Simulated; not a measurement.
ZnCu (CsCl type, space group No. 221) at seven volumes, LDA in a plane-wave PAW code, scaled uniformly. One row is withheld.

| V (Å³/atom) | P (GPa) |
|---|---|
| 10.747 | 18.45 |
| 11.102 | 11.18 |
| 11.456 | 5.09 |
| 11.810 | 0.00 |
| 12.164 | -4.25 |
| 12.519 | -7.81 |
| 12.873 | ? |

### Question
Fit the shown pressures and predict the withheld one.

### Answer
Third-order Birch–Murnaghan: P = (3/2)B₀(x^(7/2) − x^(5/2))[1 + (3/4)(B′ − 4)(x − 1)] with x = (V₀/V)^(2/3). Least squares on the six rows gives V₀ = 11.811 Å³/atom, B₀ = 154.9 GPa, B′ = 4.93. At V = 12.873, x = 0.9442 and P = -10.79 GPa. The run itself gave -10.77 GPa.

Space group Pm-3m (CsCl type). The LDA relaxation kept the symmetry of its start. No spin polarisation was allowed.

Potentials: the earlier of the program's two PAW sets. The files were generated under PBE; for other functionals the program regenerates the frozen cores, and for LDA and PBEsol the local potential too.
